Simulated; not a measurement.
ZnTe (zinc blende, F-43m) under volume change, the unnamed program at the PBEsol level (PAW), shape and atoms relaxed at each volume.

```
V (Å³/atom)  E − E(relaxed) (meV/atom)  P (GPa)  gap on the k-mesh (eV)
-----------  -------------------------  -------  ----------------------
25.388                            42.5     5.92                    1.71
26.225                            17.8     3.60                    1.54
27.062                             4.2     1.65                    1.38
27.899                             0.0     0.00                    1.24
28.736                             3.7    -1.39                    1.10
29.573                            14.1    -2.56                    0.97
30.410                            30.1    -3.55                    0.85
```

**Question.** What does a third-order Birch–Murnaghan fit give for V₀, B₀ and B′?

**Answer.** V₀ = 27.90 Å³/atom, B₀ = 50.3 GPa, B′ = 4.7.

**Question.** How does the gap respond to pressure near equilibrium?

**Answer.** dE_g/d ln V ≈ -4.7 eV, so dE_g/dP = −(dE_g/d ln V)/B₀ ≈ 94 meV/GPa (for the gap sampled on this mesh).

Symmetry was held in the PBEsol relaxation; of distortions, only those at the zone centre were tested. Spin–orbit coupling is left out wherever it is not named.

Potentials: the later of the program's two PAW sets.
